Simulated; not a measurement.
## RaMn₃ (AuCu3-type structure)

Computed with an electronic-structure code (plane waves, PAW, 600 eV cutoff): PBE, scalar-relativistic, collinear spin, Γ-centred 8×8×8 mesh, 0.05 eV Gaussian smearing. The datasets are the program's generated set soft_2.

```xyz
4
Lattice="4.3963 0.0000 0.0000 0.0000 4.3963 0.0000 0.0000 0.0000 4.3963" Properties=species:S:1:pos:R:3 pbc="T T T"
Ra    0.0000    0.0000    0.0000
Mn    0.0000    2.1982    2.1982
Mn    2.1982    2.1982    0.0000
Mn    2.1982    0.0000    2.1982
```

This is a trial structure made by placing the elements on a prototype's sites, so it needn't be the stable form.

Magnetic state: ferromagnetic, site spin moments Mn 3.52 μB.

At this volume the pressure is -0.62 GPa; it isn't quite the equilibrium of this level of theory.

The cell has space group Pm-3m (read at 0.01 Å). In it the stress is -0.62, -0.62, -0.62, 0.00, 0.00, 0.00 GPa and the largest force component 0.000 eV/Å. Each change below starts from this cell, without further relaxation. Stress is in GPa, positive in compression, in the order xx, yy, zz, yz, xz, xy; energies are counted from the cell above and are free energies with the smearing's entropy, which match forces and stress in a metal.

**Question.** What happens when atom 4 (Mn) is moved by 0.20 Å along z?

**Answer.** The energy changes by 73.8 meV per cell, and the force on it along the shift is -0.738 eV/Å (−F/u = 3.69 eV/Å²). Stress: -0.29, -0.31, -0.28, 0.00, 0.00, 0.00. Spin moments: Mn 3.54, 3.50, 3.47 μB.
```tsv
atom	Fx (eV/Å)	Fy	Fz
Ra1	0.000	0.000	0.551
Mn2	0.000	0.000	0.198
Mn3	0.000	0.000	-0.011
Mn4	0.000	0.000	-0.738
```
In a harmonic crystal the energy would rise by −½F·u = ½ × 3.69 × 0.20² eV = 73.8 meV, which matches.

Spin–orbit coupling, which matters for such heavy elements, is left out. The run wasn't fully tested for a lower electronic state. Site moments are of spin, integrated over atomic spheres. The moments were started parallel, and the real magnetic order may be another.

Cost: of two timed runs behind this (inputs of 4 atoms), the shorter took 2.4 min of wall time and the longer 3.8 min, on 2 threads (processor not recorded). Of these: PBE single point, 3.8 min. The program was a development build.
